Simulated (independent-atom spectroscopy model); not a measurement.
**X-ray reflectivity of CuO / SiO₂**

Model calculation of the specular X-ray reflectivity by Parratt recursion with Névot-Croce roughness and Henke factors; no beam divergence or background; θ is the grazing angle of incidence, not 2θ. Photon energy 8047.8 eV; layers from the top.

```tsv
layer	density (g/cm³)	thickness (nm)	roughness of its top (nm)
CuO	5.66	42	1
SiO₂	2.2	substrate	0.44
```

(θ (°), log₁₀ R): (0.070, 0.00), (0.090, 0.00), (0.110, -0.01), (0.130, -0.01), (0.150, -0.01), (0.170, -0.01), (0.190, -0.01), (0.210, -0.01), (0.230, -0.02), (0.250, -0.02), (0.270, -0.03), (0.290, -0.03), (0.310, -0.06), (0.330, -0.24), (0.350, -0.61), (0.370, -0.77), (0.390, -1.70), (0.410, -1.00), (0.430, -1.23), (0.450, -2.34), (0.470, -1.62), (0.490, -1.44), (0.510, -1.80), (0.530, -2.94), (0.550, -2.07), (0.570, -1.82), (0.590, -2.06), (0.610, -2.99), (0.630, -2.75), (0.650, -2.23), (0.670, -2.25), (0.690, -2.72), (0.710, -4.12), (0.730, -2.81), (0.750, -2.52), (0.770, -2.67), (0.790, -3.34), (0.810, -4.07), (0.830, -3.02), (0.850, -2.83), (0.870, -3.04), (0.890, -3.87), (0.910, -4.11), (0.930, -3.27), (0.950, -3.13), (0.970, -3.37), (0.990, -4.26), (1.010, -4.28), (1.030, -3.54), (1.050, -3.42)

The reflectivity stays below one half from 0.35° on. Away from its ends the grid shows 8 minima deeper than 0.02 in log₁₀ R, and log₁₀ R is -3.4 at 1.05°.
